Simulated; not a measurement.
AlAs (zinc blende, F-43m) at seven volumes, the unnamed program at the PBEsol level (PAW), scaled uniformly. One row is withheld.

```
V (Å³/atom)  P (GPa)  gap on the k-mesh (eV)
-----------  -------  ----------------------
20.785          8.32                    1.17
21.470          5.10                    1.23
22.155          2.35                    1.29
22.840          0.01                    1.34
23.525             ?                       ?
24.211         -3.71                    1.44
24.896         -5.17                    1.26
```

Task: Fit the shown pressures and predict the withheld one.

Result: P = (3/2)B₀(x^(7/2) − x^(5/2))[1 + (3/4)(B′ − 4)(x − 1)] with x = (V₀/V)^(2/3). Least squares on the six rows gives V₀ = 22.843 Å³/atom, B₀ = 72.1 GPa, B′ = 4.25. At V = 23.525, x = 0.9806 and P = -1.99 GPa. The run itself gave -2.00 GPa.

Task: Do the same for the gap.

Result: A parabola in y = ln(V/V₀) gives E_g = 1.35 + (0.8)y + (-15)y² eV; at y = 0.0294 that is 1.36 eV. The run gave 1.39 eV. The parabola misses because the gap has a kink: it widens with volume while the conduction-band minimum is at X, then falls by the last row, where the minimum has moved to Γ. A smooth fit should use only the rows on one side of the crossing.

Symmetry was held in the PBEsol relaxation. Scalar-relativistic: spin–orbit coupling is off unless named, which matters more the heavier the elements.

Potentials: the later of the program's two PAW sets.
